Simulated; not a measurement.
Task: CdTe (wurtzite, space group No. 186) is relaxed with HSE06 (plane waves, PAW). What lattice parameters of the conventional cell result?

Result: a = 4.640 Å, c = 7.595 Å.

Task: Is it a metal or does it have a gap at this level?

Result: A gap of 1.54 eV, direct.

Space group P6_3mc (wurtzite). The workflow started from a Materials Project entry (that database holds measured and hypothetical structures alike); the Crystallography Open Database copy checked does not list it. It is not the phase usual at ambient conditions (space group No. 216). The cell was relaxed with HSE06 under the symmetry of its start; its stability against distortions is not shown here. The hybrid was solved on a coarse mesh, the path and, where they were found, the r²SCAN edge points; its band edges are the extreme levels among these. Scalar-relativistic: spin–orbit coupling is off unless named, which matters more the heavier the elements.

Potentials: the earlier of the program's two PAW sets.
